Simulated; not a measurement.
Task: Each is relaxed and computed with PBE (plane waves, PAW). Which is the only metal?
A. WS2, P6_3/mmc (W on 2c, S on 4f)
B. KCdCO3F, P-6m2 (Pearson symbol hP7)
C. Te2W, R3m (W on 3a, Te on 3a, Te on 3a)
D. W2C, P-3m1 (C on 1a, W on 2d)

Result: D, W2C, P-3m1 (C on 1a, W on 2d). W2C: metal; Te2W: gap 1.06 eV; WS2: gap 1.63 eV (indirect); KCdCO3F: gap 1.78 eV. Constructed cells (a structure type filled with these elements, in neither database checked): Te2W, R3m (W on 3a, Te on 3a, Te on 3a). Relaxed far from the usual cell of the phase: WS2, P6_3/mmc (W on 2c, S on 4f). Standing as an ambient phase not checked: KCdCO3F, P-6m2 (Pearson symbol hP7). Weakly bound layers, chains or molecules computed without a dispersion correction, so cells and soft constants are ill determined: Te2W, R3m (W on 3a, Te on 3a, Te on 3a); WS2, P6_3/mmc (W on 2c, S on 4f). Unstable at this level: KCdCO3F, P-6m2 (Pearson symbol hP7). All cells were relaxed under the symmetry of their starts (and spin orders); stability against distortions was not tested throughout. Rows with no word on spin ran without spin polarisation. Spin–orbit coupling is left out wherever it is not named.

Potentials: the later of the program's two PAW sets.
